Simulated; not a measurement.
Total density of states per atom from DFT-r²SCAN+D4 with PAW potentials, in 0.25 eV bins, energy from the Fermi level:

```
E (eV) | states/eV/atom
    -5.70 |  0.00
    -5.45 | # 0.08
    -5.20 | ### 0.26
    -4.95 | ######## 0.75
    -4.70 | ########## 0.96
    -4.45 | ############ 1.10
    -4.20 | ######### 0.84
    -3.95 | ######## 0.77
    -3.70 | ### 0.31
    -3.45 | ######## 0.73
    -3.20 | ################### 1.77
    -2.95 | #################### 1.85
    -2.70 | ##################### 1.90
    -2.45 | ############################ 2.61
    -2.20 | #################### 1.82
    -1.95 | ############################## 2.77
    -1.70 | ###### 0.56
    -1.45 | ###### 0.55
    -1.20 | ###### 0.52
    -0.95 | ###### 0.57
    -0.70 | ######### 0.79
    -0.45 | ####### 0.64
    -0.20 | ################# 1.59
     0.05 | ######### 0.81
     0.30 | ######## 0.78
     0.55 | ############### 1.34
     0.80 | ############ 1.10
     1.05 | ########### 1.03
     1.30 | ######## 0.74
     1.55 | ############## 1.29
     1.80 | ######### 0.84
     2.05 | ################ 1.48
     2.30 | ######################### 2.34
     2.55 | ########################### 2.48
     2.80 | ################# 1.59
     3.05 | ################# 1.54
     3.30 | ######### 0.87
     3.55 | ###### 0.52
     3.80 | ##### 0.43
```

**Question.** Which of these materials gives this?
A. Ru, buckled honeycomb layer
B. HfMo2C2O2, ordered double-metal MXene-type layer
C. Mo2CTe2, M2XT2 MXene (fcc sites)-type layer
D. Mo, buckled honeycomb layer

**Answer.** D, Mo, buckled honeycomb layer

Space group P-3m1 (buckled honeycomb). The layer was typed in or built on a layer type; whether it exists free-standing was not checked. Symmetry was held in the r²SCAN+D4 relaxation; whether a distortion lowers the energy is not shown. The workflow began spin-polarised and lost its moments. The pairwise dispersion correction was not fitted to metals. Scalar-relativistic: spin–orbit coupling is off unless named, which matters more the heavier the elements.

Potentials: the later of the program's two PAW sets.
